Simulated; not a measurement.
**Computed properties of NbSi**

NbSi:
Space group Fm-3m (No. 225); a = b = c = 5.1374 Å, α = β = γ = 90.00°

```tsv
atom	site	symmetry	x	y	z
Si	4a	m-3m	0.0000	0.0000	0.0000
Nb	4b	m-3m	0.5000	0.5000	0.5000
```
(The calculation used a cell of 2 atoms; values per cell refer to that cell.)

Space group Fm-3m (No. 225), rock salt; conventional cell a = 5.1374 Å, b = 5.1374 Å, c = 5.1374 Å, α = 90.00°, β = 90.00°, γ = 90.00°.

Method: r²SCAN (plane waves, PAW). The cell and atoms are relaxed at this level. Other levels are named where they apply.

Cell and energy:

```
Item                                                           Value
-----------------------------------------------------  -------------
Volume per atom                                             16.95 Å³
Density                                                   5.93 g/cm³
Formation energy from the elements (no fitted shifts)  -0.24 eV/atom
```

Electronic structure:

```
Item                                                                         Value
------------------------------------  --------------------------------------------
Electronic character                                             metallic (no gap)
Density of states at the Fermi level  0.63 states/eV per atom (mean over ±0.08 eV)
```

Mechanics:

```
Item                                                                           Value
--------------------------------------------  --------------------------------------
Bulk modulus (Birch–Murnaghan fit)                                           155 GPa
Pressure derivative B′                                                           4.0
Elastic constants (relaxed ions, GPa)              C11 = 364, C12 = 50.3, C44 = 35.9
Mechanical stability                          stable (all eigenvalues of C positive)
Hill bulk and shear moduli                                          155 and 68.1 GPa
Young's modulus                                                              178 GPa
Poisson's ratio                                                                 0.31
Debye temperature from the elastic constants                                   439 K
```

A made-up cell: these elements were put on the sites of a structure type; neither database checked (COD, Materials Project) lists it. Its standing as an ambient phase is unchecked. Symmetry was held in the r²SCAN relaxation; its stability against distortions is not shown here. The run is not spin-polarised. As this level gives no gap, shear constants depend on the k-mesh and smearing (Fermi–Dirac, 0.1 eV here). The references are the lowest solids computed at this level, not always the standard phases. Spin–orbit coupling is left out wherever it is not named.

Potentials: the later of the program's two PAW sets.
